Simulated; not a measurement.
One crystal and one scan (energy against volume) at two levels, PBE-D3(BJ) (plane waves to 420 eV, PAW, scalar-relativistic) and r2SCAN+rVV10 (plane waves to 500 eV, PAW, scalar-relativistic), each from its own relaxed cell and on its own mesh. The cell shown is that of PBE-D3(BJ).

GaS (beta-GaS type, space group P6_3/mmc)

```
GaS
1.0
    3.59064     0.00000     0.00000
   -1.79532     3.10958     0.00000
    0.00000     0.00000    15.44873
Ga S
4 4
Direct
  0.33333   0.66667   0.17077
  0.66667   0.33333   0.67077
  0.66667   0.33333   0.82923
  0.33333   0.66667   0.32923
  0.33333   0.66667   0.60035
  0.66667   0.33333   0.10035
  0.66667   0.33333   0.39965
  0.33333   0.66667   0.89965
```

This relaxed cell (volume V₀) is scaled evenly in all directions, its shape held. The atoms relax within the cell's symmetry.

The energy includes the smearing's −TS. GaS was relaxed with its symmetry unable to fall. With the shape held, the modulus is that of even scaling; a crystal free to change shape is softer. Both scans cover V/V₀ from 0.940 to 1.060.

ΔE (meV/atom), each from the relaxed starting cell of its own level:

```
V/V₀   PBE-D3(BJ)  r2SCAN+rVV10
-----  ----------  ------------
0.940        10.8          11.9
0.952         6.7           7.4
0.964         3.7      withheld
0.976         1.6           1.8
0.988         0.4           0.4
1.000         0.0           0.0
1.012         0.4           0.4
1.024         1.5           1.6
1.036         3.2           3.5
1.048         5.6           6.1
1.060         8.6           9.4
```

Question: Estimate the r2SCAN+rVV10 value at 0.964 from the PBE-D3(BJ) value there and the ratio of the two levels in the two nearest given rows on that side of the minimum.

Answer: At 0.952 and 0.940 the ratio r2SCAN+rVV10/PBE-D3(BJ) averages 1.103, which gives 1.103 × 3.7 = 4.1 meV/atom. The calculation gives 4.1 meV/atom, +10.8 % against PBE-D3(BJ).

(A scan under strain: stresses follow from slopes of the energy per volume, elastic moduli from its curvatures.)
